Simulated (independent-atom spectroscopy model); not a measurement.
# Angle-resolved photoemission from 0.34 nm Al on GaN

Model calculation of the angle-resolved photoelectron peak ratio of a uniform film on a substrate, with effective attenuation lengths from TPP-2M inelastic mean free paths (nominal band gaps) corrected for elastic scattering by the single-scattering albedo, Dirac-Hartree-Slater cross sections, magic-angle geometry in the dipole approximation. Angles are from the surface normal. Film Al (2.59 g/cm³) on GaN (6.15 g/cm³), photon energy 1486.7 eV, peaks Al 2s (film) and Ga 2p3/2 (substrate).

Attenuation lengths: 2.80 nm for the film peak in the film, 0.938 nm for the substrate peak in the film and 0.707 nm in the substrate.

The ratio is R = R∞·[1 − exp(−d/(L_f cos θ))]/exp(−d/(L_s cos θ)), with L_f and L_s the first two lengths and R∞ = 0.1835 the ratio of the bulk signals, which holds the third.

| emission angle (°) | film/substrate ratio |
| --- | --- |
| 0 | 0.0301 |
| 10 | 0.0308 |
| 20 | 0.0327 |
| 30 | 0.0365 |
| 40 | 0.0432 |
| 45 | 0.0483 |
| 50 | 0.0555 |
| 55 | 0.0659 |
